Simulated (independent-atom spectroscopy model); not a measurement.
LaNiC₂: neutron scattering length density

Material: LaNiC₂, density 6.63 g/cm³ (from a DFT-relaxed cell). Calculated from tabulated bound coherent scattering lengths (real part) and cross sections, with absorption scaled as 1/v; nuclear scattering only.

Wavelength 0.5 Å.

```
Scattering length density                                : 5.74 × 10⁻⁶ Å⁻²
Critical q                                               : 0.0170 Å⁻¹
Absorption coefficient                                   : 0.0675 cm⁻¹
Incoherent coefficient                                   : 0.114 cm⁻¹
N × coherent cross section (no crystal structure)        : 0.593 cm⁻¹
1/e length, absorption and incoherent                    : 55.1 mm
X-ray scattering length density at Cu Kα (rₑNΣf₁, Henke) : 47.1 × 10⁻⁶ Å⁻²
```
